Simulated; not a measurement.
BiB: computed property card

BiB (rock salt, Fm-3m), a = 5.257 Å, b = 5.257 Å, c = 5.257 Å, α = 90.00°, β = 90.00°, γ = 90.00°; the cell used has 2 atoms.

Space group Fm-3m (No. 225), rock salt; conventional cell a = b = c = 5.257 Å, α = β = γ = 90.00°.

Method: r²SCAN in a plane-wave PAW code. The cell and atoms are relaxed at this level. Other levels are named where they apply.

**Cell and energy**

Volume per atom: 18.16 Å³
Density: 10.05 g/cm³
Formation energy from the elements (no fitted shifts): 1.24 eV/atom

**Electronic structure**

* **Electronic character**: metallic (no gap)
* **Density of states at the Fermi level**: 0.45 states/eV per atom (mean over ±0.08 eV)

**Mechanics**

- Bulk modulus (Birch–Murnaghan fit): 85.8 GPa
- Pressure derivative B′: 4.1
- Elastic constants (relaxed ions, GPa): C11 = 168, C12 = 45.0, C44 = 44.0
- Mechanical stability: stable (all eigenvalues of C positive)
- Hill bulk and shear moduli: 86.1 and 50.3 GPa
- Young's modulus: 126 GPa
- Poisson's ratio: 0.26
- Debye temperature from the elastic constants: 282 K

A made-up cell: these elements were put on the sites of a structure type; neither database checked (COD, Materials Project) lists it. Its standing as an ambient phase is unchecked. Symmetry was held in the r²SCAN relaxation; its stability against distortions is not shown here. As this level gives no gap, shear constants depend on the k-mesh and smearing (Fermi–Dirac, 0.1 eV here). The references are the lowest solids computed at this level, not always the standard phases. Spin–orbit coupling is left out wherever it is not named.

Potentials: the later of the program's two PAW sets.
